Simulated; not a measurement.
## CsLaCdTe3: a first pass over candidate cells

The calculation used DFT PBE, scalar-relativistic, plane waves, PAW. The screen uses 420 eV, coarse Γ-centred meshes (up to 0.6 Å⁻¹ on the start cell), Gaussian smearing of 0.2 eV, tolerances of 0.08 eV/Å and 0.8 GPa and 16 steps at most, with the symmetry of each start kept. No spin polarisation. Energies are free energies per atom, good to about 0.1 eV/atom between metallic cells, end volumes are rough, and groups of ends are read at 0.1 Å.

The candidates are structure types from databases with the species swapped and random cells on Wyckoff sites, with guessed sizes.

```tsv
#	made from	sites	V start (Å³/atom)
1	random sites (P-6m2)	Cs 1e; La 1d; Cd 1f; Te 3j	37.7
2	random sites (P4/mmm)	Cs 1c; La 1a; Cd 1d; Te 1b, 2f	34.3
3	random sites (P4/mmm)	Cs 1b; La 1a; Cd 1d; Te 2f, 1c	38.7
4	random sites (P4mm)	Cs 1b; La 1b; Cd 1b; Te 1a, 2c	35.2
5	random sites (P-3m1)	Cs 1b, 1a; La 2d; Cd 2d; Te 6i	39.3
6	random sites (P-4m2)	Cs 1d; La 1a; Cd 1c; Te 2g, 1b	35.3
7	random sites (Cmmm)	Cs 2b; La 2c; Cd 2a; Te 4f, 2d	36.8
8	random sites (Pmmn)	Cs 2a; La 2a; Cd 2b; Te 2b, 4c	35.0
9	SrMgFeO3 cell (P1)	Cs 1a; La 1a; Cd 1a; Te 1a, 1a, 1a	31.6
10	random sites (C2/m)	Cs 2a; La 2d; Cd 2c; Te 4e, 2b	34.5
11	random sites (Cmmm)	Cs 2a; La 2c; Cd 2b; Te 4f, 2d	38.8
12	random sites (P4_2/mcm)	Cs 2d; La 2a; Cd 2b; Te 4i, 2c	35.1
13	random sites (Cmmm)	Cs 2b; La 2a; Cd 2d; Te 4e, 2c	43.4
14	random sites (P4/mmm)	Cs 1d; La 1c; Cd 1b; Te 2f, 1a	37.0
15	random sites (I-4m2)	Cs 2b; La 2d; Cd 2c; Te 4f, 2a	37.8
16	random sites (P4/mmm)	Cs 1d; La 1b; Cd 1a; Te 2g, 1c	43.1
17	random sites (Cm)	Cs 2a; La 2a; Cd 2a; Te 4b, 2a	34.3
18	random sites (P1)	Cs 1a; La 1a; Cd 1a; Te 1a, 1a, 1a	40.5
19	random sites (P3m1)	Cs 1a; La 1b; Cd 1a; Te 3d	39.1
20	random sites (P3m1)	Cs 1b; La 1b; Cd 1c; Te 3d	40.0
21	YSiBRh3 cell (P-6m2)	Cs 1a; La 1e; Cd 1c; Te 3k	36.2
22	random sites (R3m)	Cs 3a; La 3a; Cd 3a; Te 9b	39.0
23	random sites (P3m1)	Cs 1b; La 1a; Cd 1b; Te 1c, 1a, 1b	39.6
24	random sites (P-1)	Cs 1c; La 1b; Cd 1g; Te 1a, 1d, 1f	33.7
```

Question: Which candidates end lowest after the short relaxation, and how do the others rank?

Answer: The lowest end, though stopped early, has space group P3m1 (No. 156) and 41.8 Å³/atom; only candidate 23 reaches it. The lowest start before relaxing, candidate 11, ends 0.64 eV/atom higher, so unrelaxed energies would have misled. 1 other end lies within 0.1 eV/atom of it, so the top isn't resolved yet.

```
 #  E start (eV/atom)  E end (eV/atom)  end group  V end (Å³/atom)       finished  same end as
23               1.54             0.00       P3m1             41.8  stopped early            -
 9               1.34             0.09         P1             39.9  stopped early            -
18               3.28             0.21         P1             46.4  stopped early            -
 4               3.34             0.44       P4mm             44.4  stopped early            -
 6               1.58             0.46      P-4m2             39.0            yes            -
17               3.49             0.57         Cm             56.5  stopped early            -
24               1.22             0.57        P-1             43.7            yes            -
11               1.06             0.64       Cmmm             49.3            yes            -
19               2.50             0.65       P3m1             60.0            yes            -
 2               1.44             0.77     P4/mmm             49.7            yes            -
 5               3.78             0.78      P-3m1             41.9  stopped early            -
 8               3.36             0.79       Pmmn             47.4  stopped early            -
22               4.62             0.81        R3m             86.5  stopped early            -
 7               1.23             0.86       Cmmm             52.9            yes            -
 3               1.08             0.88     P4/mmm             50.7            yes            -
14               1.32             0.88     P4/mmm             49.7            yes            3
 1               1.99             0.88      P-6m2             42.2            yes            -
12               4.43             0.90   P4_2/mcm             79.7            yes            -
20               4.34             0.93       P3m1             73.3  stopped early            -
13               1.09             0.99       Cmmm             51.0            yes            -
15               1.41             1.00      I-4m2             52.3            yes            -
10               1.23             1.01       C2/m             41.4            yes            -
21               1.37             1.17      P-6m2             39.8            yes            -
16               2.21             1.24     P4/mmm             46.7            yes            -
```

Energies count from the lowest end; groups are read at 0.1 Å. Cells stopped early, at the step cap or the time limit, are upper bounds. Ends are matched loosely, so a merged end can be a slightly distorted copy, and ends listed apart can be strained forms of one structure.

Spin–orbit coupling, which can matter for Te, is left out. The runs shown took about 80 CPU minutes on Intel(R) Xeon(R) Platinum 8259CL CPU @ 2.50GHz (Skylake/Cascade Lake), a shared host. Some structure types and database cells were kept out of the candidates from the start, so a known form may be missing.
